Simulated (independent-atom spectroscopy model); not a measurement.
**X-ray fluorescence of SrNiF₆**

Material: SrNiF₆, density 4.496 g/cm³ (from a cell in the Crystallography Open Database). Calculated with the Sherman equation for a thick sample under monochromatic light: primary fluorescence only, ideal detector. Only a fixed set of main lines is modelled (Kα, Kβ; from Sc Lℓ, Lη, Lα, Lβ1-4,6,15, Lγ1-3; from Gd Mα and Mβ, which are rough), and Siegbahn partners within 80 eV are merged at their weighted mean. Lines under 1 keV or 0.3 % are left out.

Input settings:

```yaml
task: "xrf"
elements: ["Sr", "Ni", "F"]
counts: [1, 1, 6]
density: 4.496   # g/cm^3
photon_energy: 59.54   # keV
incidence_angle: 90   # deg
take_off_angle: 30   # deg
```

Conditions: 59.54 keV photons, incidence 90°, take-off 30° from the surface.

| energy (keV) | assignment | relative intensity | depth (μm) |
| --- | --- | --- | --- |
| 7.472 | Ni Kα1,2 | 7.8 | 16 |
| 8.265 | Ni Kβ1,3 | 1.4 | 21 |
| 14.142 | Sr Kα1,2 | 100.0 | 38 |
| 15.832 | Sr Kβ1,3 | 21.3 | 52 |
| 16.085 | Sr Kβ2 | 2.9 | 54 |

The depth is the 1/e sampling depth of each line in this geometry.

No peak is listed for F: its lines are not excited, lie outside the range or fall under the cut.
